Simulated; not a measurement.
The relaxed structure here is a generated cell of Nb: the first start was made by placing the elements on the sites of a structure type, and the end was not matched to a known phase here, so it may be hypothetical. Known forms of Nb include space group No. 229.

A relaxed structure of Nb. Space group Fd-3m (No. 227), diamond type. Level of theory: PBE (plane waves to 420 eV, PAW, scalar-relativistic).

Space group Fd-3m, origin choice 1 (No. 227); a = b = c = 5.9056 Å, α = β = γ = 90.00°

```csv
atom,site,symmetry,x,y,z
Nb,8b,-43m,0.5000,0.5000,0.5000
```
(The calculation used a cell of 2 atoms; values per cell refer to that cell.)

```json
{
  "volume_per_atom": "25.75 Å³",
  "band_gap": "no gap (metallic)",
  "Density of states at the Fermi level": "about 1.8 states/eV/atom (0.05 eV Fermi–Dirac broadening, 14×14×14 k-mesh)",
  "shortest_distances": "Nb–Nb 2.56 Å",
  "k-mesh": "14×14×14"
}
```

No spin polarisation in the result.

The run could not lose the symmetry of its start, so the end can be a saddle point.

All atoms sit on sites fixed by symmetry, so only the cell could relax.
